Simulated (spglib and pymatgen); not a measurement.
## Ge3N4 in P6₃/m

```cif
data_Ge6N8
_chemical_formula_sum 'Ge6 N8'
_space_group_name_H-M_alt 'P63/m'
_space_group_IT_number 176
_space_group_name_Hall '-P 6c'
_cell_length_a 8.05093
_cell_length_b 8.05093
_cell_length_c 3.08352
_cell_angle_alpha 90.000
_cell_angle_beta 90.000
_cell_angle_gamma 120.000
loop_
_atom_site_label
_atom_site_type_symbol
_atom_site_symmetry_multiplicity
_atom_site_Wyckoff_symbol
_atom_site_fract_x
_atom_site_fract_y
_atom_site_fract_z
_atom_site_occupancy
Ge1 Ge 6 h 0.23548 0.40633 0.25000 1
N1 N 2 c 0.33333 0.66667 0.25000 1
N2 N 6 h 0.33037 0.02728 0.25000 1
```

Q: Describe the stacking of atomic layers parallel to (001) and the surface mesh of an ideal cut.

A: Surface mesh 8.051 Å × 8.051 Å, angle 120.0°, area 56.13 Å². The stacking repeats (up to a lateral shift) every 3.084 Å. Layers (atoms within 0.1 Å grouped), per mesh:

| layer | height (Å) | atoms | gap to next (Å) |
|---|---|---|---|
| 1 | 0.00 | Ge3 N4 | 1.54 |
| 2 | 1.54 | Ge3 N4 | 1.54 |

Coordinates from mp-13852 of the Materials Project (computed, not measured). Worked out with spglib and pymatgen to 0.01 Å.
